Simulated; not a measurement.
ZrSe$_{2}$:
```yaml
crystal:
  lattice:
    - [3.79746, 0.00000, 0.00000]
    - [-1.89873, 3.28870, 0.00000]
    - [0.00000, 0.00000, 6.26187]
  atoms:
    - { symbol: Zr, position: [0.00000, 0.00000, 0.00000] }
    - { symbol: Se, position: [0.33333, 0.66667, 0.24976] }
    - { symbol: Se, position: [0.66667, 0.33333, 0.75024] }
```

Cartesian axes are those of the cell as given.

**Question.** Give the high-frequency dielectric tensor and the Born effective charge tensors of the independent atoms from DFPT, DFT-r²SCAN+D4 with PAW potentials.

**Answer.** 
ε∞:
```
12.4  0.00  0.00
0.00  12.4  0.00
0.00  0.00  6.07
```
Z* of atom 1 (Zr), rows: field, columns: displacement, in e:
```
7.13  0.00  0.00
0.00  7.13  0.00
0.00  0.00  1.86
```
Z* of atom 2 (Se), rows: field, columns: displacement, in e:
```
-3.56   0.00   0.00
 0.00  -3.56   0.00
 0.00   0.00  -0.93
```

Static charges for comparison (Bader): Zr1 +2.04, Se2 -1.02 e. Born charges measure polarisation by displacement and can exceed these by far.

Space group P-3m1 (CdI2 type). Symmetry was held in the r²SCAN+D4 relaxation. No spin polarisation was allowed. Scalar-relativistic: spin–orbit coupling is off unless named, which matters more the heavier the elements.

Potentials: the later of the program's two PAW sets.
